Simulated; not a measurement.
Here is the system:

Be4H:
Space group P-3m1 (No. 164); a = b = 2.1820 Å, c = 8.3857 Å, α = β = 90.00°, γ = 120.00°

```json
[
 {"atom": "Be", "site": "2d", "symmetry": "3m.", "x": "0.6667", "y": "0.3333", "z": "0.3273"},
 {"atom": "Be", "site": "2d", "symmetry": "3m.", "x": "0.3333", "y": "0.6667", "z": "0.1073"},
 {"atom": "H", "site": "1b", "symmetry": "-3m.", "x": "0.0000", "y": "0.0000", "z": "0.5000"}
]
```

This is the LDA-relaxed structure.

### Question
All from the unnamed program at the LDA level (PAW), unless another level is named. Predict the electronic character.

### Answer
metallic (no gap).

### Question
Give the formation energy from the elements (no fitted shifts).

### Answer
0.22 eV/atom.

### Question
Predict the density of states at the Fermi level.

### Answer
0.27 states/eV per atom (mean over ±0.08 eV).

The start of the workflow was typed in or built on a structure type; neither database checked (COD, Materials Project) lists it. Its standing as an ambient phase is unchecked. The LDA relaxation kept the symmetry of its start. At this level the phase is dynamically unstable (imaginary phonons). Its formation energy is positive at this level, so the cell may be metastable or incomplete. A crystal of weakly bound units computed without a dispersion correction: the cell and the soft elastic constants depend strongly on that. The references are the lowest solids computed at this level, not always the standard phases (solids in place of the gases).

Potentials: the earlier of the program's two PAW sets. The files were generated under PBE; for other functionals the program regenerates the frozen cores, and for LDA and PBEsol the local potential too.
